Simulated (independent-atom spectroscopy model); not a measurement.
**X-ray reflectivity of ZrN / SiO₂**

Model calculation of the specular X-ray reflectivity by Parratt recursion with Névot-Croce roughness and Henke factors; no beam divergence or background; θ is the grazing angle of incidence, not 2θ. Photon energy 6930.3 eV; layers from the top.

```
layer  density (g/cm³)  thickness (nm)  roughness of its top (nm)
  ZrN             6.89            3.18                       0.63
 SiO₂              2.2       substrate                       0.82
```

(θ (°), log₁₀ R): (0.100, -0.02), (0.150, -0.03), (0.200, -0.04), (0.250, -0.11), (0.300, -0.52), (0.350, -0.72), (0.400, -0.89), (0.450, -1.04), (0.500, -1.18), (0.550, -1.32), (0.600, -1.45), (0.650, -1.58), (0.700, -1.70), (0.750, -1.83), (0.800, -1.96), (0.850, -2.09), (0.900, -2.23), (0.950, -2.37), (1.000, -2.51), (1.050, -2.65), (1.100, -2.81), (1.150, -2.96), (1.200, -3.13), (1.250, -3.30), (1.300, -3.47), (1.350, -3.66), (1.400, -3.84), (1.450, -4.03), (1.500, -4.22), (1.550, -4.39), (1.600, -4.53), (1.650, -4.65), (1.700, -4.72), (1.750, -4.77), (1.800, -4.81), (1.850, -4.84), (1.900, -4.87), (1.950, -4.90), (2.000, -4.94), (2.050, -4.99)

The reflectivity stays below one half from 0.3° on. Away from its ends the grid shows no minima deeper than 0.02 in log₁₀ R, and log₁₀ R is -5.0 at 2.05°.
